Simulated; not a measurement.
Ni₂Si (Co2Si type, space group Pnma)

```yaml
crystal:
  lattice:
    - [4.91562, 0.00000, 0.00000]
    - [0.00000, 3.69821, 0.00000]
    - [0.00000, 0.00000, 7.00799]
  atoms:
    - { symbol: Ni, position: [0.54224, 0.25000, 0.79250] }
    - { symbol: Ni, position: [0.04224, 0.25000, 0.70750] }
    - { symbol: Ni, position: [0.45776, 0.75000, 0.20750] }
    - { symbol: Ni, position: [0.95776, 0.75000, 0.29250] }
    - { symbol: Ni, position: [0.17148, 0.25000, 0.06027] }
    - { symbol: Ni, position: [0.67148, 0.25000, 0.43973] }
    - { symbol: Ni, position: [0.82852, 0.75000, 0.93973] }
    - { symbol: Ni, position: [0.32852, 0.75000, 0.56027] }
    - { symbol: Si, position: [0.70828, 0.25000, 0.11341] }
    - { symbol: Si, position: [0.20828, 0.25000, 0.38659] }
    - { symbol: Si, position: [0.29172, 0.75000, 0.88659] }
    - { symbol: Si, position: [0.79172, 0.75000, 0.61341] }
```

The slice is a (001) plane (indices of the conventional cell) through the point (0.671, 0.250, 0.440) (fractional), spanned by u = [010] and v = [100] in vectors of this cell: u (3.70 Å) and v (4.92 Å, at 90° to u). It covers one period; positions are fractions (u, v).

Calculation: PBEsol (plane waves to 420 eV, PAW, scalar-relativistic). k mesh 8×10×6. Near the nuclei the fields are pseudised (PAW); where an atom keeps semicore shells as valence, they peak there. Ni2Si is run without spin polarisation. Ni2Si was relaxed with its symmetry unable to fall. Relaxed Ni2Si has the space group of a phase filed in the COD or a table of measured cells, and wasn't matched to it further.

Question: Sketch the electrostatic potential energy of an electron, from the cell's mean on this plane as a map.

Answer: 
```tsv
v \ u	0.00	0.14	0.29	0.43	0.57	0.71	0.86
0.86	x	x	12.0	12.7	12.7	12.0	x
0.71	x	6.7	10.1	x	x	10.1	6.7
0.57	x	x	6.5	x	x	6.6	x
0.43	x	x	9.8	11.3	11.3	9.8	x
0.29	10.1	11.6	11.8	8.2	8.2	11.8	11.6
0.14	x	x	10.6	9.1	9.1	10.6	x
0.00	x	x	8.7	12.3	12.3	8.6	x
```

Values: electrostatic potential energy of an electron, from the cell's mean, in eV. Points within 1 Å of a nucleus are blanked (x), as the pseudised field means little there. Values under 5 eV are set to 5. The zero, the cell's mean, hangs on the PAW cores.
